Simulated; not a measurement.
SrBrCl in 6 trial structures

SrBrCl was placed in 6 structures, taken from a database of computed structures, borrowed from other compounds or built from prototypes, and relaxed with PBEsol and then r2SCAN+rVV10 in a plane-wave code, symmetry kept. Energies are static, from a final single point; gaps are the least over its mesh and special points. Computed values for non-magnetic cells; some structures come from databases, others from prototypes and may be hypothetical.

```json
{"start": "LiBeP type (No. 129)", "ends in": "P4/nmm", "volume (Å³/atom)": "29.72", "energy, r2SCAN+rVV10 (meV/atom)": "133", "gap, r2SCAN+rVV10 (eV)": "3.90", "shaken (PBEsol)": "falls 114 meV"}
{"start": "NaSnP type (No. 186)", "ends in": "P6_3mc", "volume (Å³/atom)": "33.26", "energy, r2SCAN+rVV10 (meV/atom)": "70", "gap, r2SCAN+rVV10 (eV)": "5.19", "shaken (PBEsol)": "returns (6 atoms)"}
{"start": "AlClO type (No. 59)", "ends in": "P4/nmm", "volume (Å³/atom)": "30.53", "energy, r2SCAN+rVV10 (meV/atom)": "14", "gap, r2SCAN+rVV10 (eV)": "4.81", "shaken (PBEsol)": "returns (6 atoms)"}
{"start": "database cell Pnma (12 atoms)", "ends in": "Pnma", "volume (Å³/atom)": "29.17", "energy, r2SCAN+rVV10 (meV/atom)": "24", "gap, r2SCAN+rVV10 (eV)": "5.55", "shaken (PBEsol)": "not tested"}
{"start": "YOF type (No. 166)", "ends in": "R-3m", "volume (Å³/atom)": "30.61", "energy, r2SCAN+rVV10 (meV/atom)": "10", "gap, r2SCAN+rVV10 (eV)": "5.25", "shaken (PBEsol)": "returns (6 atoms)"}
{"start": "CaClF type (No. 129)", "ends in": "P4/nmm", "volume (Å³/atom)": "28.00", "energy, r2SCAN+rVV10 (meV/atom)": "0", "gap, r2SCAN+rVV10 (eV)": "5.15", "shaken (PBEsol)": "returns (6 atoms)"}
```
Energies count from the lowest cell; the last column tells what a randomly displaced small cell does when relaxed without symmetry, which tests only the distortions that fit it.

Of the symmetric cells the lowest is the one started from CaClF type (No. 129), which ends in P4/nmm (No. 129), 10 meV an atom below the next (YOF type (No. 166)). PBEsol's relaxations put the cell from YOF type (No. 166) lowest instead. With PBEsol some shaken cells land within 15 meV an atom of the lowest symmetric one. Other structures, not tried here, could lie lower.

The falls are PBEsol's, in meV an atom on the shaken cell's own mesh; a cell that falls isn't a minimum, and its place in the table may change once it distorts.

The cells in order of energy (the first three):
- CaClF type (No. 129): P4/nmm, 28.00 Å³ an atom. Sr is surrounded by 4 Cl at 2.94 Å and 5 Br at 3.11–3.46 Å; Br is surrounded by 5 Sr at 3.11–3.46 Å; Cl is surrounded by 4 Sr at 2.94 Å.
- YOF type (No. 166): R-3m, 30.61 Å³ an atom. Around Sr lie 4 Cl at 2.96–3.07 Å and 4 Br at 3.12–3.30 Å; around Br lie 4 Sr at 3.12–3.30 Å; around Cl lie 4 Sr at 2.96–3.07 Å.
- AlClO type (No. 59): P4/nmm, 30.53 Å³ an atom. Sr has 4 Cl at 3.04–3.05 Å and 4 Br at 3.16 Å; Br has 4 Sr at 3.16 Å; Cl has 4 Sr at 3.04–3.05 Å.

The lowest symmetric cell:
```xyz
6
Lattice="4.6581 0.0000 0.0000 0.0000 4.6581 0.0000 0.0000 0.0000 7.7419" Properties=species:S:1:pos:R:3 pbc="T T T"
Sr    0.0000    2.3291    5.9490
Sr    2.3291    0.0000    1.7929
Br    2.3291    0.0000    4.9007
Br    0.0000    2.3291    2.8412
Cl    2.3291    2.3291    0.0000
Cl    0.0000    0.0000    0.0000
```

The runs are scalar-relativistic, without spin-orbit coupling.

Wall time of the runs with 6 to 12 atoms in the input: r2SCAN+rVV10 single point (6 runs), 9.2 to 84 s each; PBEsol relaxation (11 runs), 11 s to 3.6 min each; r2SCAN+rVV10 relaxation (6 runs), 33 s to 3.5 min each. They ran on 2 to 4 threads of various AMD EPYC and Arm Neoverse processors. Launch command of the longest: `dft run input.yaml --threads 2 --pin off --max-ram 2211MiB --backend cpu --events-out ev --progress --plain --runs-dir out`. The times give a sense of scale, and aren't a controlled comparison. The hosts were shared, so the times are rough. The program was a development build.
